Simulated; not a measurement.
**Which oxides hold their oxygen?**

A short materials screen. At an interface, oxygen moves towards the element that binds it most strongly. Formation energy per oxygen atom ranks the binary oxides, and the reference for it cancels in every difference.

The yardstick is α-quartz SiO2. Reaction per O atom: the row's oxide plus the reference's other element gives the reference oxide plus the row's element.

**Data**

Where the numbers come from: ΔH_f: r²SCAN, 0 K, against the elements in the same set-up, no fitted corrections; the partner's electronegativity: pymatgen's element table.

Model: energy per O = ΔH_f × atoms per O; reaction energy = reference − row (positive: the row is not reduced).

```tsv
crystal	ΔH_f (eV/atom)	atoms per O	electronegativity of the partner (Pauling)	energy per O (eV)	reaction energy (eV)
α-quartz SiO2, reference	−2.994	1.500	1.90	−4.491	0.00
TiO2 (C2/m, mS24)	−3.297	1.500	1.54	−4.946	0.46
ZrO2 (Pca2₁)	−3.703	1.500	1.33	−5.555	1.06
SiO2 (P6₂22, hP9)	−2.984	1.500	1.90	−4.476	−0.02
MgO (rock salt)	−2.952	2.000	1.31	−5.904	1.41
Nb2O5 (C2/c, mS28)	−2.860	1.400	1.60	−4.004	−0.49
HfO2 (rutile)	−3.734	1.500	1.30	−5.601	1.11
α-Ga2O3	−2.045	1.667	1.81	−3.409	−1.08
```

Runs started from generated or typed cells of the structure named: MgO; α-Ga2O3. Whether these are the forms stable at ambient conditions was not checked: SiO2 (P6₂22, hP9). No claim is made that these are known or stable phases: TiO2 (C2/m, mS24); Nb2O5 (C2/c, mS28); HfO2 (rutile). Over 15 meV/atom above the lowest phase of their formula at hand: ZrO2 (17 meV/atom, r²SCAN), HfO2 (rutile) (41 meV/atom, r²SCAN), α-Ga2O3 (18 meV/atom, r²SCAN). Known as high-temperature phases, here as static cells: SiO2 (P6₂22, hP9). Spin–orbit coupling is left out unless named. ΔH_f counts from the lowest computed solid of each element, oxygen or nitrogen as a molecular crystal: Ga (Cmce), Hf (P6_3/mmc), Mg (P6_3/mmc), Nb (Im-3m), O (C2/m, antiferromagnetic), Si (Fd-3m), Ti (P6/mmm), Zr (P6_3/mmc).

**Worked example**

The steps for ZrO2:

- energy per O: −3.703 × 1.500 = −5.555 eV
- reaction energy: (−4.491) − (−5.555) = 1.06 eV

**Result**

Ranking by reaction energy, most stable first: MgO (1.41 ± 0.084), HfO2 (rutile) (1.11 ± 0.065) ≈ ZrO2 (1.06 ± 0.065), TiO2 (C2/m, mS24) (0.46 ± 0.065), α-quartz SiO2 (0.00 ± 0.065) ≈ SiO2 (P6₂22, hP9) (−0.02 ± 0.065), Nb2O5 (C2/c, mS28) (−0.49 ± 0.061), α-Ga2O3 (−1.08 ± 0.071). The ± follows from allowances picked for this note (ΔH_f 0.04 eV/atom, 0.025 eV on the figure itself), carried to first order and added in quadrature, each row's own inputs moving alone; ≈ joins neighbours closer than their two ± added in quadrature. 4 of the 7 others clearly beat the reference on this figure.

Energy per O rises with the partner's electronegativity in these rows (rank correlation 0.78 over 8 rows). The usual reason: electropositive partners give up charge most readily and bind oxygen hardest.

Not reduced by the reference's element: TiO2 (C2/m, mS24), ZrO2, MgO, HfO2 (rutile) (the elements of such rows can in turn scavenge oxygen from α-quartz SiO2). Reduced: Nb2O5 (C2/c, mS28), α-Ga2O3.

**Caveats**

Lower oxides of the row's element, ternary and intermetallic products and entropy are ignored and can undo a positive result. Uncorrected formation energies carry the functional's error for the molecule, which cancels in the reaction energy. Phases over 50 meV/atom above the lowest one at hand were not drawn (by r²SCAN where it compared them, else by the largest value; a layered or molecular lowest phase counts only with a dispersion term); other phases could lie lower still. The rows are a sample and no shortlist: familiar crystals first, some related and some not, whatever their agreement with measurement; tables with many equal figures were not kept. Limits of the draw: ΔH_f under −0.1 eV/atom; for ΔH_f, runs without a dispersion term, no Mn, and elements whose lowest cell is their usual one, save Ti, counted here from its ω phase (P6/mmm) and not from the usual hcp metal. As a rule kept out of such tables: 4f compounds, open-shell compounds run without a Hubbard term, cells found unstable in the tests at hand, cells close to a higher symmetry, and runs set to a pressure or over 12 % in volume from the crystal's fullest run.
